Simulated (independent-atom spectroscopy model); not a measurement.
Simulated for a thin foil from relativistic binary-encounter-Bethe cross sections with tabulated yields, Coster-Kronig feeding and branching; no absorption or detector response. Only a fixed set of main lines is modelled (Kα, Kβ; from Sc Lℓ, Lη, Lα, Lβ1-4,6,15, Lγ1-3; from Gd Mα and Mβ, which are rough), and Siegbahn partners within 80 eV are merged at their weighted mean. Lines under 0.5 % are left out. Conditions: 80 keV beam, spectrum up to 10 keV.

Q: Every element of the compound shows at least one peak. Which elements are present, and in what ratio?

| energy (keV) | relative intensity |
| --- | --- |
| 0.500 | 2.4 |
| 0.510 | 0.72 |
| 0.572 | 15.3 |
| 0.581 | 4.8 |
| 0.652 | 1.1 |
| 0.677 | 100.0 |
| 0.884 | 1.6 |
| 0.907 | 0.55 |
| 1.012 | 27.7 |
| 1.035 | 10.8 |
| 1.107 | 1.4 |
| 5.412 | 25.7 |
| 5.947 | 3.3 |
| 8.631 | 20.9 |
| 9.572 | 2.9 |

In this model the signal per atom, relative to the largest, is 0.927 for the peak at 5.412, 0.602 for the peak at 0.677, 1.00 for the peak at 1.012.

A: ZnCrF₆. Assignments: 0.500 Cr Lℓ, 0.510 Cr Lη, 0.572 Cr Lα1,2, 0.581 Cr Lβ1, 0.652 Cr Lβ3,4, 0.677 F Kα1,2, 0.884 Zn Lℓ, 0.907 Zn Lη, 1.012 Zn Lα1,2, 1.035 Zn Lβ1, 1.107 Zn Lβ3,4, 5.412 Cr Kα1,2, 5.947 Cr Kβ1,3, 8.631 Zn Kα1,2, 9.572 Zn Kβ1,3. Intensity over signal per atom gives Cr 25.7/0.927 ≈ 28, F 100.0/0.602 ≈ 170, Zn 27.7/1.00 ≈ 28, in the ratio 1 : 6 : 1.
